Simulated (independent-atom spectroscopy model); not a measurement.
Simulated: specular X-ray reflectivity by Parratt recursion with Névot-Croce roughness and Henke factors; no beam divergence or background; θ is the grazing angle of incidence, not 2θ. Photon energy 8047.8 eV (λ = 1.5406 Å).

Q: A film of SiC lies on MgO (density 3.58 g/cm³, roughness 0.37 nm). What thickness, density and surface roughness give this curve?

```
θ (°)  log₁₀ R
 0.07     0.00
 0.09    -0.01
 0.11    -0.01
 0.13    -0.01
 0.15    -0.01
 0.17    -0.01
 0.19    -0.02
 0.21    -0.02
 0.23    -0.03
 0.25    -0.06
 0.27    -0.34
 0.29    -0.96
 0.31    -1.20
 0.33    -1.11
 0.35    -1.48
 0.37    -1.79
 0.39    -1.64
 0.41    -1.68
 0.43    -1.97
 0.45    -2.21
 0.47    -2.11
 0.49    -2.07
 0.51    -2.24
 0.53    -2.51
 0.55    -2.54
 0.57    -2.43
 0.59    -2.45
 0.61    -2.65
 0.63    -2.86
 0.65    -2.82
 0.67    -2.72
 0.69    -2.77
 0.71    -2.97
 0.73    -3.14
 0.75    -3.07
 0.77    -2.98
 0.79    -3.03
 0.81    -3.22
 0.83    -3.37
 0.85    -3.30
 0.87    -3.21
 0.89    -3.25
 0.91    -3.43
 0.93    -3.58
 0.95    -3.51
 0.97    -3.41
 0.99    -3.45
 1.01    -3.61
 1.03    -3.76
 1.05    -3.71
```

A: The curve was made with thickness 41.9 nm, density 3.05 g/cm³ and roughness 0.15 nm. In a fit the fringe spacing fixes the thickness, the fringe contrast the density (the film is lighter than the substrate, whose critical angle can dominate), and the decay at high angle the roughness. Three successive clear minima on this grid, from 0.83° to 1.03°, give λ/(2Δsin θ) ≈ 44 nm without a refraction correction.
